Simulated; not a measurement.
Input:

Input:
```yaml
crystal:
  lattice:
    - [9.5103842045, 0.0, 0.0]
    - [-4.7551921023, 8.2362343209, 0.0]
    - [0.0, 0.0, 3.351411206]
  atoms:
    - { symbol: Rb, position: [0.0, 0.0, 0.5] }
    - { symbol: Nb, position: [0.372800501, 0.8864066861, 0.7491564261] }
    - { symbol: Nb, position: [0.627199499, 0.1135933139, 0.2508435739] }
    - { symbol: Nb, position: [0.1135933139, 0.4863938149, 0.7491564261] }
    - { symbol: Nb, position: [0.8864066861, 0.5136061851, 0.2508435739] }
    - { symbol: Nb, position: [0.5136061851, 0.627199499, 0.7491564261] }
    - { symbol: Nb, position: [0.4863938149, 0.372800501, 0.2508435739] }
    - { symbol: S, position: [0.6666666667, 0.3333333333, 0.7507467594] }
    - { symbol: S, position: [0.3333333333, 0.6666666667, 0.2492532406] }
    - { symbol: S, position: [0.0585206504, 0.7118455433, 0.7524628692] }
    - { symbol: S, position: [0.9414793496, 0.2881544567, 0.2475371308] }
    - { symbol: S, position: [0.2881544567, 0.3466751071, 0.7524628692] }
    - { symbol: S, position: [0.7118455433, 0.6533248929, 0.2475371308] }
    - { symbol: S, position: [0.6533248929, 0.9414793496, 0.7524628692] }
    - { symbol: S, position: [0.3466751071, 0.0585206504, 0.2475371308] }
kpoints:
  mp_grid: { grid: [5, 5, 12] }
basis: { xc_grid: 2 }
hamiltonian:
  xc: lda
  pseudopotentials: { kind: paw }
scf:
  occupations: { method: gaussian, width: 0.05 }
relax:
  f_tol: 0.002
  max_steps: 60
  cell: { stress_tol: 0.015 }
output: { eigenvalues: true }
```

Output (shortened):

```
Pseudopotential: Rb, paw, valence charge 9
Pseudopotential: Nb, paw, valence charge 13
Pseudopotential: S, paw, valence charge 6
Functional definition: SPW92
Crystal: 15 atoms, lattice volume = 262.515 Å³
Basis set: ecut = 420 eV, 5171 PW (Γ), exchange–correlation on 128×128×48 points (8 copies of the dense FFT grid, shifted against one another)
Bands: 83, of which v1, the nominal top of the filled ones, is band 68 counted from 1 (67 counted from 0)
Symmetry: 6 space group operations
Space group: P-3 (ITA 147), of the structure as read, at distance tolerance 6.4e-5 Å
k-points: 55 of 300
SCF 1 converged in 8 iterations: F = -36802.327250 eV  dr2 = 8.91e-8
relax step   1: F+E_penalty+E_count = -36802.32725017 eV  Δ(F+E_penalty+E_count) = +0.000e0 eV  max|allowed force component| = 4.063e-2 eV/Å  Δτ_max = 0.0000 Å  P = -0.058 GPa  Ω = 262.515 Å³  (8 SCF iters, dr2 threshold 1.00e-7 eV, accepted)
Crystal: 15 atoms, lattice volume = 262.345 Å³
SCF 2 converged in 6 iterations: F = -36802.327177 eV  dr2 = 5.39e-8
relax step   2: F+E_penalty+E_count = -36802.32717678 eV  Δ(F+E_penalty+E_count) = +7.339e-5 eV  max|allowed force component| = 2.475e-2 eV/Å  Δτ_max = 0.0029 Å  P = +0.041 GPa  Ω = 262.345 Å³  energy of the carried Pulay correction = +1.556e-5 eV  (6 SCF …
Crystal: 15 atoms, lattice volume = 262.415 Å³
SCF 3 converged in 9 iterations: F = -36802.327772 eV  dr2 = 1.78e-12
relax step   3: F+E_penalty+E_count = -36802.32777235 eV  Δ(F+E_penalty+E_count) = -5.222e-4 eV  max|allowed force component| = 3.885e-3 eV/Å  Δτ_max = 0.0016 Å  P = -0.004 GPa  Ω = 262.415 Å³  energy of the carried Pulay correction = +9.157e-6 eV  (9 SCF iters, accepted)
Crystal: 15 atoms, lattice volume = 262.386 Å³
SCF 4 converged in 6 iterations: F = -36802.327779 eV  dr2 = 1.99e-10
relax step   4: F+E_penalty+E_count = -36802.32777908 eV  Δ(F+E_penalty+E_count) = -6.735e-6 eV  max|allowed force component| = 1.328e-3 eV/Å  Δτ_max = 0.0004 Å  P = +0.008 GPa  Ω = 262.386 Å³  energy of the carried Pulay correction = +1.177e-5 eV  (6 SCF …
Crystal: 15 atoms, lattice volume = 262.386 Å³
SCF 5 converged in 9 iterations: F = -36802.327769 eV  dr2 = 2.22e-16
relax step   5: F+E_penalty+E_count = -36802.32776893 eV  Δ(F+E_penalty+E_count) = +1.016e-5 eV  max|allowed force component| = 1.330e-3 eV/Å  Δτ_max = 0.0000 Å  P = +0.008 GPa  Ω = 262.386 Å³  stress off target by 1.13e-2 GPa  SCF on the basis re-selected at …
SCF converged after 9 iterations
Stability not checked: this state was not tested for a lower state beside it, because too few of the mixer's solves of this state at the end of the SCF gave a …
Free energy (F): -36802.327769 eV
Harris-Foulkes:  -36802.327769 eV  (|F-HF|=7.28e-12)
Internal energy: -36802.324529 eV  (E = F + TS)
E sigma→0 (E₀):  -36802.326149 eV
Entropy (-TS):   -0.003240 eV (-0.216 meV/atom)
Fermi energy:    13.136936 eV
--- Per-component energies (eV) ---
  E_band       = -606.936846
  E_kinetic    = 3458.284429
  E_local      = -8476.419712  (includes V_loc(G=0)·N_el)
  E_nonlocal   = 1156.917616
  E_hartree    = 3070.487618
  E_xc         = -1963.174241
  E_vxc        = -2137.098250  (∫ρ·V_xc dr)
  E_paw        = -24866.019356  (= ΣΔE_a)
  E_vpaw       = -749.596212  (= ΣTr[D̂ρ^β])
  E_aug_tail   = 0.000046  (compensation charges beyond the density's cutoff)
  E_ewald      = -9186.451935
  E_core_change = 4.051006  (= ΣΔE_core)
  E_smearing   = -0.003240  (= −TS)
  E_closure    =  0.000000  (closes the sum)
  Σ components = -36802.327769   (vs F -36802.327769, Δ=0.00e0)
--- Forces (eV/Å), atoms counted from 1 ---
  atom   1  Rb     0.00000000     0.00000000     0.00000000
  atom   2  Nb    -0.00133025     0.00026821    -0.00001710
  atom   3  Nb     0.00133025    -0.00026821     0.00001710
  atom   4  Nb     0.00043285    -0.00128614    -0.00001710
  atom   5  Nb    -0.00043285     0.00128614     0.00001710
  atom   6  Nb     0.00089741     0.00101793    -0.00001710
  atom   7  Nb    -0.00089741    -0.00101793     0.00001710
  atom   8  S      0.00000000     0.00000000    -0.00009020
  atom   9  S      0.00000000     0.00000000     0.00009020
  atom  10  S     -0.00109052     0.00065747    -0.00007850
  atom  11  S      0.00109052    -0.00065747     0.00007850
  atom  12  S     -0.00002413    -0.00127316    -0.00007850
  atom  13  S      0.00002413     0.00127316     0.00007850
  atom  14  S      0.00111465     0.00061568    -0.00007850
  atom  15  S     -0.00111465    -0.00061568     0.00007850
  max |Σ_I F_I| component: 6.51e-18 eV/Å
--- Stress (GPa, compression-positive) ---
        0.011342       0.000000       0.000000
        0.000000       0.011342       0.000000
        0.000000       0.000000       0.000843
  P = ⅓ Tr σ = 0.0078 GPa (0.078 kbar)
--- Band table (eV; the first three rows and the last of 55) ---
  k-point 0: bands = ["-41.9553", "-41.9404", "-41.9404", "-41.8390", "-41.8247", "-41.8247", "-18.4943", "-18.4398", "-18.4398", "-18.3521", "-18.2213", "-18.2213", "-18.1329", "-18.1095", "-18.1095", "-18.0756", "-18.0353", "-18.0353", "-17.8652", …
  k-point 1: bands = ["-41.9521", "-41.9372", "-41.9372", "-41.8397", "-41.8255", "-41.8255", "-18.4895", "-18.4367", "-18.4367", "-18.3485", "-18.2172", "-18.2172", "-18.1585", "-18.1368", "-18.1368", "-18.0786", "-18.0360", "-18.0360", "-17.8781", …
  k-point 2: bands = ["-41.9430", "-41.9282", "-41.9282", "-41.8421", "-41.8280", "-41.8280", "-18.4781", "-18.4303", "-18.4303", "-18.3437", "-18.2243", "-18.2243", "-18.2160", "-18.1847", "-18.1847", "-18.0919", "-18.0394", "-18.0394", "-17.9054", …
  k-point 54: bands = ["-41.9466", "-41.9436", "-41.9372", "-41.8336", "-41.8307", "-41.8255", "-18.4851", "-18.4779", "-18.4420", "-18.2729", "-18.2407", "-18.2004", "-18.1513", "-18.1480", "-18.1395", "-18.0689", "-18.0617", "-18.0429", "-17.8697", …
--- Relaxed structure (4 steps of the walk, 3 accepted, 1 SCFs on fresh bases) ---
  F+E_penalty+E_count = -36802.32776893 eV   max|allowed force component| = 1.330e-3 eV/Å   (the final SCF, on the basis selected at the relaxed cell)
  cell:  # Å, volume = 262.3861 Å³
    - [9.513864779090978, 2.8877915300532737e-11, 5.22393145266216e-19]
    - [-4.756932389570498, 8.239248586848374, -5.223931452680459e-19]
    - [1.8408869750518024e-19, -1.0628365905938302e-19, 3.3473127148764013]
  atoms:
    - { symbol: Rb, position: [0.0, 0.0, 0.5] }
    - { symbol: Nb, position: [0.3727984253176248, 0.8862039641305709, 0.7491074718881359] }
    - { symbol: Nb, position: [0.6272015746823751, 0.1137960358694292, 0.25089252811186424] }
    - { symbol: Nb, position: [0.11379603586942921, 0.48659446118705413, 0.7491074718881359] }
    - { symbol: Nb, position: [0.8862039641305707, 0.5134055388129459, 0.25089252811186424] }
    - { symbol: Nb, position: [0.513405538812946, 0.6272015746823753, 0.7491074718881359] }
    - { symbol: Nb, position: [0.4865944611870541, 0.3727984253176248, 0.25089252811186424] }
    - { symbol: S, position: [0.6666666666666667, 0.3333333333333333, 0.7508474942501814] }
    - { symbol: S, position: [0.33333333333333326, 0.6666666666666667, 0.24915250574981868] }
    - { symbol: S, position: [0.05861581515868097, 0.711824455450188, 0.7525380083463334] }
    - { symbol: S, position: [0.9413841848413191, 0.2881755445498121, 0.2474619916536666] }
    - { symbol: S, position: [0.28817554454981215, 0.3467913597084932, 0.7525380083463334] }
    - { symbol: S, position: [0.7118244554501879, 0.6532086402915068, 0.2474619916536666] }
    - { symbol: S, position: [0.6532086402915069, 0.941384184841319, 0.7525380083463334] }
    - { symbol: S, position: [0.3467913597084932, 0.058615815158681, 0.2474619916536666] }
```

Cost: very roughly 6 core-minutes on shared cores.

The workflow started from a Materials Project entry (that database holds measured and hypothetical structures alike); the Crystallography Open Database copy checked does not list it. Its standing as an ambient phase is unchecked. Symmetry was held in the LDA relaxation; whether a distortion lowers the energy is not shown. No spin polarisation was allowed. Scalar-relativistic: spin–orbit coupling is off unless named, which matters more the heavier the elements.

Potentials: the later of the program's two PAW sets.

The program is a plane-wave DFT code.
